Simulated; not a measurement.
With plane-wave PAW PBEsol, Mg in the cubic phase (Fd-3m; Mg on 8a, Mg on 16d) relaxes to a = 8.242 Å.

Electronic character: metallic (no gap).

An equation-of-state fit gives a bulk modulus of 35.3 GPa. The relaxed-ion elastic constants in GPa are C11 = 56.9, C12 = 24.5, C44 = 21.1. The elastic constants imply a Debye temperature near 384 K. The highest mode at Γ lies at 384 cm⁻¹.

The start of the workflow was typed in or built on a structure type; neither database checked (COD, Materials Project) lists it. It is not the phase usual at ambient conditions (space group No. 194). The cell was relaxed with PBEsol under the symmetry of its start; of distortions, only those at the zone centre were tested. As this level gives no gap, shear constants depend on the k-mesh and smearing (Fermi–Dirac, 0.1 eV here). As this level gives no gap, phonon frequencies hold no LO–TO term and depend on the k-mesh and smearing (Fermi–Dirac, 0.1 eV here).

Potentials: the earlier of the program's two PAW sets. The files were generated under PBE; for other functionals the program regenerates the frozen cores, and for LDA and PBEsol the local potential too.
